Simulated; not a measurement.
CsCl:
Space group Fm-3m (No. 225); a = 7.0769 Å, b = 7.0769 Å, c = 7.0769 Å, α = 90.00°, β = 90.00°, γ = 90.00°

| atom | site | symmetry | x | y | z |
|---|---|---|---|---|---|
| Cs | 4a | m-3m | 0.0000 | 0.0000 | 0.0000 |
| Cl | 4b | m-3m | 0.5000 | 0.5000 | 0.5000 |
(The calculation used a cell of 2 atoms; values per cell refer to that cell.)

Relaxed with PBE (plane waves, PAW). Indices refer to the conventional cell of Fm-3m, a = b = c = 7.077 Å, α = β = γ = 90.00°.

### Question
Simulate the powder diffraction pattern (neutron, λ = 1.5401 Å; lines above 1 %) up to 2θ = 90°.

### Answer
Simulated powder pattern, neutron, λ = 1.5401 Å (kinematic, ideal powder, no thermal factors, coherent scattering alone; the 30 strongest lines at most, above 1 %, up to 2θ = 90°):

| 2θ (°) | d (Å) | I/Imax (%) | hkl |
|---|---|---|---|
| 21.73 | 4.086 | 13 | (111) |
| 25.14 | 3.538 | 97 | (200) |
| 35.85 | 2.502 | 100 | (220) |
| 42.31 | 2.134 | 11 | (311) |
| 44.29 | 2.043 | 46 | (222) |
| 51.60 | 1.769 | 26 | (400) |
| 56.63 | 1.624 | 7.0 | (331) |
| 58.24 | 1.582 | 87 | (420) |
| 64.43 | 1.445 | 75 | (422) |
| 68.86 | 1.362 | 7.0 | (511)+(333) |
| 75.98 | 1.251 | 30 | (440) |
| 80.14 | 1.196 | 8.7 | (531) |
| 81.52 | 1.179 | 70 | (442)+(600) |
| 86.97 | 1.119 | 52 | (620) |

The workflow started from a Materials Project entry (that database holds measured and hypothetical structures alike); the Crystallography Open Database files this formula in space group No. 225, but the cells were not matched. It is not the phase usual at ambient conditions (space group No. 221). Symmetry was held in the PBE relaxation; phonons on a q-mesh show no instability. Scalar-relativistic: spin–orbit coupling is off unless named, which matters more the heavier the elements.

Potentials: the later of the program's two PAW sets.
